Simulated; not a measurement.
The relaxed structure here is a generated cell of Si: the first start was made by placing the elements on the sites of a structure type, and the end is simple hexagonal silicon, a form known under high pressure, here relaxed at zero pressure. The stable form at ambient pressure is diamond-type silicon (space group No. 227).

One stationary structure of Si. Space group P6/mmm (No. 191), AFLOW prototype A_hP1_191_a (A_f, as in Sn). These are PBEsol (plane waves to 420 eV, PAW, scalar-relativistic) values and carry that method's errors.

```xyz
1
Lattice="2.6299 0.0000 0.0000 -1.3149 2.2776 0.0000 0.0000 0.0000 2.4649" Properties=species:S:1:pos:R:3 pbc="T T T"
Si     0.0000     0.0000     1.2325
```

- Volume per atom: 14.76 Å³
- Density: 3.16 g/cm³
- Band gap: no gap (metallic)
- Density of states at the Fermi level: about 0.35 states/eV/atom (0.05 eV Fermi–Dirac broadening, 20×20×19 k-mesh)
- Shortest distances: Si–Si 2.46 Å
- k-mesh: 20×20×19

No spin polarisation in the result.

It was reached from a disturbed copy of silicon in the omega structure (three atoms per cell, also P6/mmm, No. 191), against which it lies -0.18 eV/atom.
